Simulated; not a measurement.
# MgAlH5: Field gradients at the nuclei

The cell is a Materials Project structure (computed, not necessarily an observed phase), taken as it stands.

```
CELL_PARAMETERS angstrom
2.25387 -6.50598 0.00000
2.25387 6.50598 0.00000
0.00000 0.00000 4.27319
ATOMIC_POSITIONS crystal
Mg 0.67926 0.32074 0.75000
Mg 0.32074 0.67926 0.25000
Al 0.09092 0.90908 0.25000
Al 0.90908 0.09092 0.75000
H 0.21703 0.40121 0.52960
H 0.59879 0.78297 0.97040
H 0.78297 0.59879 0.02960
H 0.40121 0.21703 0.47040
H 0.96080 0.35017 0.97052
H 0.64983 0.03920 0.52948
H 0.03920 0.64983 0.47052
H 0.35017 0.96080 0.02948
H 0.16442 0.16442 0.00000
H 0.83558 0.83558 0.50000
```

Atom numbers follow the list; atoms alike are taken as one site, whose name carries the number of the first.

Level of theory: DFT, r2SCAN, plane waves and PAW, scalar-relativistic, 500 eV cutoff, Γ-centred 7×7×7 k-points, Fermi–Dirac smearing 0.02 eV.

Conventions: |V_zz| ≥ |V_yy| ≥ |V_xx|, η = (V_xx − V_yy)/V_zz, C_Q = eQV_zz/h. Directions are in the Cartesian axes of the cell vectors above, for the atom listed; none is given where the gradient is under 0.02 or η is above 0.95.

Task: Which values are expected at the nuclei?

Result: 

```csv
site,first atom,first shell,V_zz (10²¹ V/m²),η,"direction of V_zz (x, y, z)"
Mg,1,6 H at 1.86–2.02 Å,-0.71,0.59,0.56 0.00 0.83
Al,3,6 H at 1.68–1.79 Å,-2.54,0.06,0.82 0.00 0.58
H5,5,"1 Al at 1.68 Å, 1 Mg at 1.86 Å, angle 139°; also 2 Al at 3.01–3.25 Å",1.10,0.13,0.74 0.25 -0.63
H9,9,"1 Al at 1.79 Å, 2 Mg at 1.97–2.02 Å; also 1 Mg at 3.19 Å",-0.59,0.67,-0.70 -0.04 0.71
H13,13,"2 Al at 1.76 Å, angle 130°; also 2 Mg at 2.98 Å",0.99,0.23,0.00 0.75 -0.66
```

At H9 V_zz stands upright on the plane through its three neighbours (within 3°).

With these PAW files V_zz is typically within 2 to 3 % of all-electron values, but misses above 10 % occur on Al.

Hardware: 1 thread of Arm Neoverse V2 (aarch64; 8 cores open to the job, memory cap 2.5 GiB, no GPU), a shared host with a load of 0.7 a core. Wall time 48 s, CPU time 48 s, peak memory 0.81 GiB.
